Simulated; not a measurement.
The relaxed structure here is a generated cell of Bi: the first start was made by placing the elements on the sites of a structure type, and the end was not matched to a known phase here, so it may be hypothetical. Known forms of Bi include space group No. 166.

One stationary structure of Bi. Computed with PBE (plane waves to 420 eV, PAW, scalar-relativistic).

```
CELL_PARAMETERS angstrom
      6.37873     0.00000     0.00000
      0.00000     6.37873     0.00000
      0.00000     0.00000     6.37873
ATOMIC_POSITIONS crystal
  Bi 0.25000 0.00000 0.50000
  Bi 0.75000 0.00000 0.50000
  Bi 0.00000 0.50000 0.25000
  Bi 0.00000 0.50000 0.75000
  Bi 0.50000 0.25000 0.00000
  Bi 0.50000 0.75000 0.00000
  Bi 0.00000 0.00000 0.00000
  Bi 0.50000 0.50000 0.50000
```

Q: Determine the symmetry and give the standard cell with its independent sites.

A: Space group Pm-3n (No. 223); a = b = c = 6.3787 Å, α = β = γ = 90.00°

```csv
atom,site,symmetry,x,y,z
Bi,6c,-4m.2,0.0000,0.5000,0.2500
Bi,2a,m-3.,0.0000,0.0000,0.0000
```

Q: Give the shortest Bi–Bi distance.

A: Bi–Bi 3.19 Å.

The volume per atom is 32.44 Å³ and the band gap comes out as zero (metallic). The density of states at the Fermi level is about 0.78 states/eV/atom (0.05 eV Fermi–Dirac broadening, 8×8×8 k-mesh).

The run was made without spin polarisation.

The run could not lose the symmetry of its start, so the end can be a saddle point.

All atoms sit on sites fixed by symmetry, so only the cell could relax.
